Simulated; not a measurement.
**Rb2CaC4: reading a single point**

```
Rb Ca C
1.0
     0.00000    4.57928    0.00000
     4.57928    0.00000    0.00000
     2.28964    2.28964   -7.55068
Rb Ca C
2 1 4
Direct
  0.35000 0.35000 0.30000
  0.65000 0.65000 0.70000
  0.00000 0.00000 0.00000
  0.15000 0.15000 0.70000
  0.85000 0.85000 0.30000
  0.00000 0.50000 0.00000
  0.50000 0.00000 0.00000
```

The numbers come from plane-wave PAW DFT: PBE, no spin polarisation, 420 eV, 8×8×8 Γ-centred k points, gaussian occupations (width 0.1654 eV). Nothing was relaxed.

Q: What is the formation energy?

A: 2.88 eV an atom against the elements' usual phases (free molecules for gases, crystals otherwise, with no correction for O₂ or N₂), so at this geometry it isn't bound against them. Relaxing would lower it.

Q: Where is the largest force?

A: The largest is on C4 (and as large on other atoms): 0.43 eV/Å, components (0.00, 0.00, -0.43). It makes 0° with the line to a nearest neighbour, Ca3 at 2.27 Å, pointing towards it.

Q: What happens at the Fermi level?

A: It is a metal, with about 12 states/eV a cell as the mean within 0.25 eV of the Fermi level, mostly C p (93 %).

Q: Describe some of the short contacts.

A: Ca–C at 2.27 Å: least valence density 0.40 e/Å³ and ELF 0.26 there. Rb–C at 3.02 Å: least valence density 0.11 e/Å³ and ELF 0.08 there. Both are smooth PAW fields, read partly inside the augmentation spheres.

Q: Is the cell too large or too small?

A: The pressure is 3.4 GPa (compression positive), so with the atoms held at these fractions the cell would first expand. The principal stresses 2.1, 4.0, 4.0 GPa differ, so its shape would change too.

Origin: a known structure type with other elements, at an estimated volume, so it need not be a known compound. Caveats: many states at the Fermi level without spin polarisation, so a magnetic state may lie lower; the Fermi level lies in a narrow band between gaps, which spin or distortion may split; wide smearing.

Time and hardware: the run behind this (7 atoms in its input) needed 74 s of wall time on one thread (processor not recorded). The program was a development build.
